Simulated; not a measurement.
CrI3:
```yaml
crystal:
  lattice:
    - [3.40897, 1.96817, 6.63974]
    - [-3.40897, 1.96817, 6.63974]
    - [0.00000, -3.93634, 6.63974]
  atoms:
    - { symbol: Cr, position: [0.33371, 0.33371, 0.33371], spin: 3.1 }
    - { symbol: Cr, position: [0.66629, 0.66629, 0.66629], spin: 3.1 }
    - { symbol: I, position: [0.07623, 0.72403, 0.43166], spin: -0.1 }
    - { symbol: I, position: [0.43166, 0.07623, 0.72403], spin: -0.1 }
    - { symbol: I, position: [0.72403, 0.43166, 0.07623], spin: -0.1 }
    - { symbol: I, position: [0.92377, 0.27597, 0.56834], spin: -0.1 }
    - { symbol: I, position: [0.56834, 0.92377, 0.27597], spin: -0.1 }
    - { symbol: I, position: [0.27597, 0.56834, 0.92377], spin: -0.1 }
```

Relaxed with PBEsol. Special points in fractions of this cell's reciprocal vectors: Γ (0.000, 0.000, 0.000); T (0.500, 0.500, 0.500); H2 (0.775, 0.225, 0.500); H0 (0.500, -0.225, 0.225); L (0.500, 0.000, 0.000); S0 (0.363, -0.363, 0.000); S2 (0.637, 0.000, 0.363); F (0.500, 0.000, 0.500).

Task: List the band energies nearest the valence-band maximum at these points for PBEsol in a plane-wave PAW code.

Result: In eV from the valence-band maximum; about four levels below and three above (degenerate sets whole), none deeper than 8.9 eV; points with the same levels are listed once.

| k | below | above |
|---|---|---|
| Γ ↑ | -0.50 -0.50 -0.33 -0.08 -0.08 | 1.32 1.32 1.64 1.64 |
| T ↑ | -0.64 -0.64 -0.56 -0.17 -0.17 | 1.07 1.07 1.67 1.67 |
| H2 ↑ | -0.50 -0.43 -0.23 -0.09 | 1.19 1.26 1.48 |
| L ↑ | -0.57 -0.48 -0.23 -0.01 | 1.22 1.32 1.41 |
| S0 ↑ | -0.46 -0.36 -0.28 -0.10 | 1.16 1.37 1.44 |
| F ↑ | -0.59 -0.37 -0.29 -0.13 | 1.12 1.22 1.43 |
| Γ ↓ | -0.80 -0.80 -0.36 -0.25 -0.25 | 1.79 1.79 1.79 |
| T ↓ | -0.98 -0.98 -0.36 -0.36 | 1.77 1.80 1.80 |
| H2 ↓ | -1.17 -1.09 -0.84 -0.80 | 1.67 1.72 1.87 |
| L ↓ | -1.24 -0.89 -0.83 -0.49 | 1.57 1.61 1.97 |
| S0 ↓ | -1.18 -1.05 -0.84 -0.75 | 1.64 1.74 1.84 |
| F ↓ | -1.39 -1.03 -0.94 -0.51 | 1.65 1.66 1.90 |

Space group R-3. The PBEsol relaxation kept the symmetry of its start. Magnetic state: ferromagnetic, chosen from 4 collinear starts compared on coarse meshes (ties went to the first, and starts can fall back to one state), not a proven ground state. The volume moved by 18 % from the start of the relaxation. No Hubbard U is applied. A crystal of weakly bound layers computed without a dispersion correction: the cell and the soft elastic constants depend strongly on that. Scalar-relativistic: spin–orbit coupling is off unless named, which matters more the heavier the elements.

Potentials: the later of the program's two PAW sets.
